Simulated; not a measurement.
AlN (P6_3mc), relaxed with HSE06 (plane waves, PAW): a = 3.0919 Å, b = 3.0919 Å, c = 15.0638 Å, α = 90.00°, β = 90.00°, γ = 120.00°.

| Property | Value |
|---|---|
| gap (eV) | 5.07 |
| B₀ by P(V) fit (GPa) | 212 |

**Question.** The same phase is relaxed and computed with r²SCAN in the same code. What are the cell and these values now?

**Answer.** a = b = 3.0945 Å, c = 15.0820 Å, α = β = 90.00°, γ = 120.00°.

gap (eV): 4.44
B₀ by P(V) fit (GPa): 210

Built on a structure type that need not be the filed one of that space group: AlN, P6_3mc (Pearson symbol hP12). Not the usual ambient phase: AlN, P6_3mc (Pearson symbol hP12). All cells were relaxed under the symmetry of their starts (and spin orders); stability against distortions was not tested throughout.

Potentials: the later of the program's two PAW sets.

The program is a plane-wave DFT code.
